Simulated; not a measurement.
Task: Monolayer Mo2NO2 (M2XT2 MXene (fcc sites)-type, P-3m1 in the vacuum cell, 5 atoms) is relaxed with plane-wave PAW r²SCAN+D4. What in-plane lattice and thickness result?

Result: a = 3.143 Å; 4.12 Å between the outermost nuclei.

Electronic character: metallic. Work function: 6.28 eV. Magnetic order: ferromagnetic. Net moment: 0.06 μB per atom. Bader charges: O -1.12, Mo +1.89, N -1.54 e.

The layer was typed in or built on a layer type; whether it exists free-standing was not checked. Symmetry was held in the r²SCAN+D4 relaxation; its stability against distortions is not shown here. The final state is ferromagnetic, the only order run, not a proven ground state. Other orbital occupations within this spin state were not tried. No Hubbard U is applied.

Potentials: the later of the program's two PAW sets.
